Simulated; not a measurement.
AgI:
```yaml
crystal:
  lattice:
    - [0.00000, 2.99274, 2.99274]
    - [2.99274, 0.00000, 2.99274]
    - [2.99274, 2.99274, 0.00000]
  atoms:
    - { symbol: Ag, position: [0.00000, 0.00000, 0.00000] }
    - { symbol: I, position: [0.50000, 0.50000, 0.50000] }
```

Relaxed with PBEsol. Special points in fractions of this cell's reciprocal vectors: Γ (0.000, 0.000, 0.000); X (0.500, 0.000, 0.500); U (0.625, 0.250, 0.625); K (0.375, 0.375, 0.750); L (0.500, 0.500, 0.500); W (0.500, 0.250, 0.750).

Problem. List the band energies nearest the valence-band maximum at these points for PBEsol with spin–orbit coupling in a plane-wave PAW code.

Solution. In eV from the valence-band maximum; about four levels below and three above (degenerate sets whole), none deeper than 8.9 eV; points with the same levels are listed once.

```
k                    below                          above
-  -----------------------  -----------------------------
Γ  -1.41 -1.41 -1.41 -1.41  0.70 0.70 7.80 7.80 7.80 7.80
X  -2.99 -2.99 -2.72 -2.72            0.14 0.14 5.08 5.08
U  -2.82 -2.82 -1.72 -1.72            1.66 1.66 5.64 5.64
L    -0.50 -0.50 0.00 0.00            2.78 2.78 4.77 4.77
W  -2.88 -2.88 -2.45 -2.45            2.87 2.87 5.57 5.57
```

Space group Fm-3m (rock salt). This is a known high-pressure phase of the composition, computed here at zero pressure and temperature. The PBEsol relaxation kept the symmetry of its start; whether a distortion lowers the energy is not shown. No spin polarisation was allowed.

Potentials: the earlier of the program's two PAW sets. The files were generated under PBE; for other functionals the program regenerates the frozen cores, and for LDA and PBEsol the local potential too.
